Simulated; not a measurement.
One crystal and one scan (scan of one atom of the cell) at two levels, PBE-D3(BJ) (plane waves to 420 eV, PAW, scalar-relativistic) and PBEsol-D3(BJ) (plane waves to 420 eV, PAW, scalar-relativistic), each from its own relaxed cell and on its own mesh. The cell shown is that of PBE-D3(BJ).

Relaxed As (A7 type, space group R-3m):

```
CELL_PARAMETERS angstrom
      1.89173     1.09219     3.36977
     -1.89173     1.09219     3.36977
      0.00000    -2.18438     3.36977
ATOMIC_POSITIONS crystal
  As 0.23028 0.23028 0.23028
  As 0.76972 0.76972 0.76972
```

In each cell atom 2 (As, nearest neighbour As at 2.535 Å with PBE-D3(BJ) and 2.517 Å with PBEsol-D3(BJ); its periodic images, one lattice constant a or more away, move with it) moves by s·(0.707, 0.707, 0.000) (along Cartesian [110]), the rest being held.

E stands for the smeared free energy. As was relaxed with its symmetry unable to fall. With partly filled bands, energies and forces of such displacements shift with the k mesh and the smearing. The scans' meshes differ (9×9×9 for PBE-D3(BJ), 12×12×12 for PBEsol-D3(BJ)), so part of the differences in energy, force and force constant may come from them. Percentages come from the unrounded values. Both scans cover s from -0.250 to 0.250 Å.

| quantity | PBE-D3(BJ) | PBEsol-D3(BJ) | PBE-D3(BJ) − PBEsol-D3(BJ) |
|---|---|---|---|
| Lattice constant a (Å) | 3.783 | 3.745 | +0.038 (+1.0 %) |
| Lattice constant c (Å) | 10.11 | 9.75 | +0.36 (+3.6 %) |
| Relaxed volume (Å³/atom) | 20.89 | 19.75 | +1.14 (+5.8 %) |
| Energy at s = 0.250 Å (meV/cell) | 104 | 90 | +14 (+15 %) |
| Force along the line at s = -0.250 Å (eV/Å) | 1.210 | 1.151 | +0.059 (+5.2 %) |
| Force constant k = d²E/ds² at s = 0 (finite differences) (eV/Å²) | 3.81 | 3.28 | +0.53 (+16 %) |

PBE-D3(BJ) gives the higher value for: lattice constant a; lattice constant c; relaxed volume; energy at s = 0.250 Å; force along the line at s = -0.250 Å; force constant k = d²E/ds² at s = 0. Both give the same symmetry of the curve: not even: the negative side lies higher at ±0.250 Å.

ΔE (meV/cell), each from the undisplaced structure of its own level:

```
s (Å)   PBE-D3(BJ)  PBEsol-D3(BJ)
------  ----------  -------------
-0.250         140            126
-0.200          87             76
-0.150          47             41
-0.100          20             18
-0.050           5              4
0.000            0              0
0.050            5              4
0.100           18             15
0.150           39             32
0.200           67             57
0.250          104             90
```

(For displaced atoms, the force is minus the slope of the energy, and its curvature is a force constant, which sets phonon frequencies.)
